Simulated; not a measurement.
Na2Se (anti-fluorite)

```
Na2Se
1.0
    0.00000     3.39131     3.39131
    3.39131     0.00000     3.39131
    3.39131     3.39131     0.00000
Na Se
2 1
Direct
  0.25000   0.25000   0.25000
  0.75000   0.75000   0.75000
  0.00000   0.00000   0.00000
```

The slice is a {100} plane (indices of the conventional cell) through the point (0.250, 0.250, 0.250) (fractional), spanned by u = [100] and v = [0 1 -1] in vectors of this cell: u (4.80 Å) and v (4.80 Å, at 90° to u). It covers one period; positions are fractions (u, v).

Calculation: r2SCAN (plane waves to 500 eV, PAW, scalar-relativistic). k mesh 9×9×9. These are valence fields of a PAW run, semicore shells included where kept as valence: close to a nucleus they are smooth pseudo fields. Na2Se was relaxed with its symmetry unable to fall.

Q: Sketch the electron localisation function (ELF) on this plane as a map.

A: 
```tsv
v \ u	0.00	0.11	0.21	0.32	0.43	0.54	0.64	0.75	0.86	0.96
0.96	x	0.62	0.02	0.27	0.61	0.63	0.48	0.02	0.53	x
0.86	0.56	0.25	0.01	0.19	0.45	0.48	0.31	0.03	0.07	0.53
0.75	0.02	0.02	0.04	0.03	0.02	0.02	0.03	0.04	0.03	0.02
0.64	0.48	0.40	0.09	0.02	0.44	0.53	0.07	0.03	0.31	0.48
0.54	0.64	0.57	0.07	0.20	x	x	0.53	0.02	0.48	0.63
0.43	0.62	0.55	0.08	0.12	x	x	0.44	0.02	0.45	0.61
0.32	0.27	0.24	0.07	0.01	0.11	0.19	0.02	0.03	0.20	0.27
0.21	0.03	0.01	0.02	0.07	0.08	0.07	0.08	0.04	0.01	0.02
0.11	0.62	0.51	0.01	0.24	0.55	0.57	0.40	0.02	0.25	0.62
0.00	x	0.62	0.02	0.27	0.62	0.64	0.48	0.02	0.55	x
```

Values: electron localisation function (ELF). Points within 0.5 Å of a nucleus are blanked (x), as the pseudised field means little there.
